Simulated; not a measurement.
Ru (fcc (Cu type)), relaxed and computed with several functionals (plane waves, PAW).

```csv
functional,a (Å),B₀ by P(V) fit (GPa),K_Hill (GPa),G_Hill (GPa),Θ_D (K)
PBEsol,3.768,341,341,206,564
LDA,3.746,360,361,214,573
r²SCAN+D4,3.778,337,338,203,561
```

Not the usual ambient phase: Ru, fcc (Cu type). All cells were relaxed under the symmetry of their starts (and spin orders); stability against distortions was not tested throughout. Rows with no word on spin ran without spin polarisation. Spin–orbit coupling is left out wherever it is not named.

Potentials: the later of the program's two PAW sets.

The program is a plane-wave DFT code.
